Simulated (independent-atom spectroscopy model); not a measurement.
**X-ray reflectivity of MoSe₂ / Cu / MgO**

Calculated: specular X-ray reflectivity by Parratt recursion with Névot-Croce roughness and Henke factors; no beam divergence or background; θ is the grazing angle of incidence, not 2θ. Photon energy 8047.8 eV; layers from the top.

```
layer  density (g/cm³)  thickness (nm)  roughness of its top (nm)
MoSe₂             5.98            2.56                       0.85
   Cu             8.26            3.19                       0.85
  MgO             3.58       substrate                       0.94
```

(θ (°), log₁₀ R): (0.100, -0.01), (0.150, -0.02), (0.200, -0.02), (0.250, -0.04), (0.300, -0.28), (0.350, -0.53), (0.400, -0.76), (0.450, -0.99), (0.500, -1.25), (0.550, -1.52), (0.600, -1.82), (0.650, -2.16), (0.700, -2.55), (0.750, -3.03), (0.800, -3.72), (0.850, -5.00), (0.900, -4.40), (0.950, -3.94), (1.000, -3.77), (1.050, -3.73), (1.100, -3.76), (1.150, -3.84), (1.200, -3.97), (1.250, -4.14), (1.300, -4.34), (1.350, -4.57), (1.400, -4.83), (1.450, -5.10), (1.500, -5.35), (1.550, -5.51), (1.600, -5.59), (1.650, -5.62), (1.700, -5.65), (1.750, -5.71), (1.800, -5.79), (1.850, -5.90), (1.900, -6.05), (1.950, -6.22), (2.000, -6.41), (2.050, -6.64), (2.100, -6.90), (2.150, -7.18), (2.200, -7.51), (2.250, -7.87), (2.300, -8.27), (2.350, -8.66), (2.400, -8.95)

The reflectivity stays below one half from 0.35° on. Away from its ends the grid shows 1 minimum deeper than 0.02 in log₁₀ R, and log₁₀ R is -8.9 at 2.4°.
